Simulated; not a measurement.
SrF$_{2}$ (fluorite), relaxed and computed with several functionals (plane waves, PAW). Much of their spread follows the volume that each gives.

```csv
functional,V (Å³/atom),"highest Γ mode, no LO–TO term (cm⁻¹)"
PBEsol,15.90,?
LDA,15.13,301
PBE,16.75,270
r²SCAN,16.18,289
```

Question: Fit a straight line to ln ω against ln V and predict the withheld value.

Answer: Least squares on the 3 shown rows: ln ω = -1.01 × ln V + (8.458), with a scatter of 1 %. For PBEsol this gives 288. The run itself gave 283, somewhat further off than the scatter of the fit: volume explains much of the spread between functionals, but not all of it.

All cells were relaxed under the symmetry of their starts (and spin orders); stability against distortions was not tested throughout. Spin–orbit coupling is left out wherever it is not named.

Potentials: the later of the program's two PAW sets.

The program is a plane-wave DFT code.
